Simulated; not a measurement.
SnTe2:
```
SnTe2
1.0
    2.08332     1.20280     6.40317
   -2.08332     1.20280     6.40317
    0.00000    -2.40560     6.40317
Sn Te
1 2
Direct
  0.00000   0.00000   0.00000
  0.24273   0.24273   0.24273
  0.75727   0.75727   0.75727
```

Relaxed with r²SCAN+D4. Special points in fractions of this cell's reciprocal vectors: Γ (0.000, 0.000, 0.000); T (0.500, 0.500, 0.500); H2 (0.810, 0.190, 0.500); H0 (0.500, -0.190, 0.190); L (0.500, 0.000, 0.000); S0 (0.345, -0.345, 0.000); S2 (0.655, 0.000, 0.345); F (0.500, 0.000, 0.500).

Problem. List the band energies nearest the Fermi level at these points for r²SCAN+D4 in a plane-wave PAW code.

Solution. In eV from the Fermi level; about four levels below and three above (degenerate sets whole), none deeper than 8.9 eV; points with the same levels are listed once.

```json
[
 {"k": "Γ", "below": "-0.71 -0.71 -0.59 -0.59 -0.10", "above": "0.39 2.87 3.21 3.21"},
 {"k": "T", "below": "-1.06 -1.06 -0.20 -0.20", "above": "2.11 2.78 3.26 3.26"},
 {"k": "H2", "below": "-3.70 -3.33 -1.42 -1.15", "above": "0.92 3.29 5.35"},
 {"k": "L", "below": "-2.97 -2.41 -2.21 -1.15", "above": "0.53 2.81 5.15"},
 {"k": "S0", "below": "-4.07 -3.19 -1.66 -1.04", "above": "0.96 3.82 4.70"},
 {"k": "F", "below": "-2.25 -0.96 -0.28 -0.02", "above": "3.31 3.78 4.02"}
]
```

Space group R-3m. The cell is a constructed one: a structure type filled with these elements; neither database checked (COD, Materials Project) lists it. Whether it is the stable phase at ambient conditions was not checked. Symmetry was held in the r²SCAN+D4 relaxation; its stability against distortions is not shown here. Scalar-relativistic: spin–orbit coupling is off unless named, which matters more the heavier the elements.

Potentials: the earlier of the program's two PAW sets. The files were generated under PBE; for other functionals the program regenerates the frozen cores, and for LDA and PBEsol the local potential too.
